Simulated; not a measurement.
Screening note. A storage capacitor needs a fixed capacitance, and at a given film thickness the permittivity sets the area; how thin a film may be depends on its barriers, which grow with the gap.

sapphire serves as the reference. Film 6 nm, capacitance 8 fF, 0.5 V across it, a pillar 20 nm in diameter (0.0628 μm around).

Methods, by column: ε₀: LDA, linear response, mean over directions (which differ by under 30 %); gap: HSE06, on its own or a semilocal cell; the largest Born charge: LDA, a third of the trace, mean by element. Cells of the HSE06 gaps: its own cell for HfSiO4, LaAlO3, LiTaO3, sapphire; the r²SCAN cell for Si3N4 (I-43d, cI28), TiO2 (C2/m, mS24).

Runs started from generated or typed cells of the structure named: sapphire (for some of its values). No claim is made that these are known or stable phases: Si3N4 (I-43d, cI28); TiO2 (C2/m, mS24). Over 15 meV/atom above the lowest phase of their formula at hand: Si3N4 (I-43d, cI28) (100 meV/atom, r²SCAN). Spin–orbit coupling is left out unless named; in separate runs it moves the gap by LiTaO3 −0.12 eV (r²SCAN); it moves the gap of HfSiO4 by under 0.05 eV; no shift is given for LaAlO3.

Working rules: C/A = 8.854 ε₀/t; height = C/(C/A)/perimeter; equivalent oxide thickness = 3.9 t/ε₀; charge = (C/A) × V, with 1 fF·V/μm² = 0.1 μC/cm².

| crystal | ε₀ (static) | E_g (eV) | largest Born charge (e) | capacitance (fF/μm²) | pillar height (μm) | EOT (nm) | charge (μC/cm²) |
|---|---|---|---|---|---|---|---|
| HfSiO4 (I4₁/amd) | 11.5 | 7.24 | 5.0 | 16.97 | 7.5 | 2.03 | 0.85 |
| Si3N4 (I-43d, cI28) | 9.42 | 5.51 | 3.4 | 13.90 | 5.1 | 2.48 | 0.70 |
| TiO2 (C2/m, mS24) | 29.4 | 4.38 | 5.9 | 43.38 | 2.9 | 0.80 | 2.2 |
| LaAlO3 (R-3c) | 25.7 | 5.46 | 4.4 | 37.92 | 3.4 | 0.91 | 1.9 |
| LiTaO3 (R3c) | 38.6 | 5.40 | 7.3 | 56.96 | 2.2 | 0.61 | 2.8 |
| sapphire (α-Al2O3), reference | 10.0 | 8.16 | 3.0 | 14.76 | 8.6 | 2.34 | 0.74 |

Problem. Check the column «pillar height (μm)» against the rules: one row is wrong. Find and correct it.

Solution. The row of Si3N4 (I-43d, cI28) shows 5.1. From its own inputs, pillar height: 8/13.90/0.0628 = 9.2 μm. The other rows agree with the rules.

With the correction: Ranking by pillar height, lowest first: LiTaO3 (2.2 ± 0.30), TiO2 (C2/m, mS24) (2.9 ± 0.39) ≈ LaAlO3 (3.4 ± 0.45), HfSiO4 (7.5 ± 1.0) ≈ sapphire (8.6 ± 1.2) ≈ Si3N4 (I-43d, cI28) (9.2 ± 1.2). The ± follows from allowances picked for this note (ε₀ 12 %, 6 % for the model), carried to first order and added in quadrature; ≈ joins neighbours closer than their two ± added in quadrature. 3 of the 5 others clearly beat the reference on this figure.

ε₀ near a polar instability depends steeply on volume, functional and temperature; interfacial dead layers lower it in films, and curvature is ignored. HSE06 gaps come from coarse meshes and special points. Where several phases of a formula are at hand, those over 0.1 eV/atom above the lowest were not drawn (by r²SCAN where it compared them, else by the largest value; a layered or molecular lowest phase counts only with a dispersion term); other phases could lie lower still. Crystals of Pb, Bi, Tl or Hg, those whose gap spin–orbit coupling moves by over 0.3 eV, and those of Te, I or Sb with no such test at hand were not drawn. Values belong to the structures named, which need not be the stable ones; other polymorphs differ. The rows are a sample and no shortlist: familiar crystals first, some related and some not, whatever their agreement with measurement; tables with many equal figures were not kept. Limits of the draw: gap over 2.8 eV, ε₀ of 8 to 250, no mode under 5 cm⁻¹; for ε, a gap over 0.5 eV at its level, values under 300, no layered crystals; no unfamiliar magnets, and cubic perovskites only if shown or known to be stable. As a rule kept out of such tables: 4f compounds, open-shell compounds run without a Hubbard term, cells found unstable in the tests at hand, cells close to a higher symmetry, and runs set to a pressure or over 12 % in volume from the crystal's fullest run.
